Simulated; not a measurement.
Re:
```yaml
crystal:
  lattice:
    - [1.38032, 0.79693, 6.68541]
    - [-1.38032, 0.79693, 6.68541]
    - [0.00000, -1.59386, 6.68541]
  atoms:
    - { symbol: Re, position: [0.00000, 0.00000, 0.00000] }
    - { symbol: Re, position: [0.22234, 0.22234, 0.22234] }
    - { symbol: Re, position: [0.77766, 0.77766, 0.77766] }
```

Relaxed with r²SCAN. Special points in fractions of this cell's reciprocal vectors: Γ (0.000, 0.000, 0.000); T (0.500, 0.500, 0.500); H2 (0.824, 0.176, 0.500); H0 (0.500, -0.176, 0.176); L (0.500, 0.000, 0.000); S0 (0.338, -0.338, 0.000); S2 (0.662, 0.000, 0.338); F (0.500, 0.000, 0.500).

**Question.** List the band energies nearest the Fermi level at these points for the unnamed program at the r²SCAN with spin–orbit coupling level (PAW).

**Answer.** In eV from the Fermi level; about four levels below and three above (degenerate sets whole), none deeper than 8.9 eV; points with the same levels are listed once.

```tsv
k	below	above
Γ	-1.29 -1.29 -0.94 -0.94	0.62 0.62 0.79 0.79
T	-1.39 -1.39 -1.01 -1.01	0.23 0.23 1.09 1.09
H2	-2.36 -2.36 -0.26 -0.26	0.31 0.31 1.98 1.98
L	-1.85 -1.85 -0.41 -0.41	1.41 1.41 1.91 1.91
S0	-2.40 -2.40 -0.25 -0.25	0.31 0.31 1.98 1.98
F	-0.85 -0.85 -0.60 -0.60	1.26 1.26 3.99 3.99
```

Space group R-3m (9R (Sm type)). The workflow started from a Materials Project entry (that database holds measured and hypothetical structures alike); the Crystallography Open Database copy checked does not list it. It is not the phase usual at ambient conditions (space group No. 194). The r²SCAN relaxation kept the symmetry of its start; its stability against distortions is not shown here. The run is not spin-polarised.

Potentials: the later of the program's two PAW sets.
